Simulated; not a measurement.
## CdS with arsenic replacing S: gradients before and after relaxing the atoms

Start: a supercell of CdS (zinc blende type, F-43m) built from a COD entry, with all atoms left at the host's positions.

Space group F-43m (No. 216); a = 17.4990 Å.

```csv
site,Wyckoff,site symmetry,x,y,z
Cd1,16e,.3m,0.4167,0.0833,0.4167
Cd3,24g,2.mm,0.7500,0.0833,0.7500
Cd5,48h,..m,0.7500,0.9167,0.5833
Cd14,4d,-43m,0.7500,0.7500,0.7500
Cd18,16e,.3m,0.0833,0.5833,0.9167
As,4a,-43m,0.5000,0.0000,0.5000
S29,48h,..m,0.6667,0.0000,0.6667
S32,16e,.3m,0.8333,0.8333,0.6667
S36,16e,.3m,0.1667,0.6667,0.8333
S42,24f,2.mm,0.0000,0.6667,0.0000
```

One atom of each set is listed; the run and its k-mesh use a cell of 54 atoms with edges of 12.37, 12.37, 12.37 Å.

All values are calculated (DFT, PBE, plane waves and PAW, scalar-relativistic, 420 eV cutoff, Γ-centred 2×2×2 k-points, Fermi–Dirac smearing 0.01 eV, cell charge -1), not measured.

The largest force at the start is 0.30 eV/Å. Relaxing the ions at fixed cell moves them by 0.034 Å at most (atom 31, S) and 0.018 Å rms.

```tsv
site	moved (Å)	first shell before	first shell after	V_zz before (10²¹ V/m²)	η before
Cd1	0.008	1 As at 2.53 Å, 3 S at 2.53 Å	1 As at 2.52 Å, 3 S at 2.55 Å	-6.89	0.00
Cd3	0.001	4 S at 2.53 Å	4 S at 2.50–2.53 Å	0.85	0.13
Cd5	0.016	4 S at 2.53 Å	4 S at 2.52–2.54 Å	-0.56	0.85
Cd18	0.002	4 S at 2.53 Å	4 S at 2.52–2.53 Å	-0.084	0.00
As	0.000	4 Cd at 2.53 Å	4 Cd at 2.52 Å	0.00	–
S29	0.034	4 Cd at 2.53 Å	4 Cd at 2.50–2.55 Å	-1.67	0.09
S32	0.002	4 Cd at 2.53 Å	4 Cd at 2.53 Å	0.35	0.00
S36	0.000	4 Cd at 2.53 Å	4 Cd at 2.52–2.53 Å	0.42	0.00
S42	0.003	4 Cd at 2.53 Å	4 Cd at 2.53–2.54 Å	0.18	0.25
```

(1) How do the gradients change?

Results:

(1) 

| site | V_zz after | η after | change of V_zz |
| --- | --- | --- | --- |
| Cd1 | -7.56 | 0.00 | -0.67 |
| Cd3 | 1.46 | 0.24 | +0.61 |
| Cd5 | -1.24 | 0.41 | -0.68 |
| Cd18 | -0.10 | 0.00 | -0.02 |
| As | 0.00 | – | 0.00 |
| S29 | -1.85 | 0.07 | -0.18 |
| S32 | 0.26 | 0.00 | -0.09 |
| S36 | 0.45 | 0.00 | +0.03 |
| S42 | -0.25 | 0.46 | – |

The largest change of V_zz along a kept axis is on Cd5, from -0.56 to -1.24. In per cent, |V_zz| changes by +10 to +121 on Cd, +10 on S (all sites that start above 0.5). Where |V_zz| stays above 0.1 and the axes keep their order, η moves most on Cd5, from 0.85 to 0.41. On S29 V_xx and V_yy change places (or their axes turn by over 50°), so the two values of η hide a larger change. On S42 the largest principal value lies along another axis in the second run, so the two V_zz can't be compared directly. Other sites without a gradient aren't listed.

The defect repeats with the cell of 54 atoms, so it feels its images: sites between two images don't show the values beside a lone defect, and zeros or small values of η there can come from the images' arrangement. A uniform background compensates the cell's charge. Without spin–orbit coupling (the program notes it for Cd) the gradients can shift by some per cent, and by up to a factor of two as the program warns.
Before: With a gap of 0.5 eV on this mesh, small gradients can still move by 0.1 × 10²¹ V/m² or more as the k-mesh gets denser. The neighbours have not yet relaxed around the defect (largest force 0.30 eV/Å), and relaxing can change the values around it severalfold.
After: The relaxation keeps the site symmetry -43m of the start, so the impurity can't leave its site; a start off the site could end lower. With a gap of 0.6 eV on this mesh, small gradients can still move by 0.1 × 10²¹ V/m² or more as the k-mesh gets denser.

Timing: of two timed runs behind this (inputs of 54 atoms), the shorter took 72 s of wall time and the longer 2.5 min, on 4 threads of Arm Neoverse V2. Launch command: `dft run input.yaml --threads 4 --pin off --max-ram 8192MiB --backend cpu --events-out ev --progress --plain --runs-dir out`. The machines were shared, so the times are rough. The program was a development build.
